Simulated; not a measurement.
SrIr2 and its competing phases

These are results of DFT PBE, scalar-relativistic, plane waves, PAW, not measurements. Settings: cutoff 420 eV, Γ-centred meshes spaced at most about 0.3 Å⁻¹, and about 0.25 Å⁻¹ or finer for metals (2π included), Gaussian smearing. No spin polarisation.

Formation energies are uncorrected and refer to the elements' standard structures at the same level.

All energies are static (0 K, no zero-point motion). Spin–orbit coupling, which can matter for Ir, is left out.

The competitors are the elements and 1 reference phase of this chemical system (from databases or known types: SrIr2), relaxed at the same level; other known phases may be missing.

The candidate was reached from: close-packed layers stacked ABC, changed on relaxing.

Space group P6/mmm (No. 191). a = 4.231 Å, b = 4.231 Å, c = 4.684 Å, α = 90.00°, β = 90.00°, γ = 120.00°
| atom | site | symmetry | x | y | z |
| --- | --- | --- | --- | --- | --- |
| Sr | 1a | 6/mmm | 0.0000 | 0.0000 | 0.0000 |
| Ir | 2d | -6m2 | 0.6667 | 0.3333 | 0.5000 |

Task: Is it stable, and against what?

Result: Not the lowest form: another structure of the same formula lies lower. Its formation energy is -0.132 eV/atom. The lowest competing phase at this composition is this:

```json
{"phase": "SrIr2", "space group": "Fd-3m (No. 227)", "source": "COD", "share of atoms": "1.0000", "ΔE_f (eV/atom)": "-0.255"}
```

The candidate lies 123 meV/atom above this phase. The candidate matches no cell in the subsets of the Crystallography Open Database and the Materials Project at hand. It is metastable at best. Whether it is a true minimum wasn't tested by phonons. It has the AlB2 type.
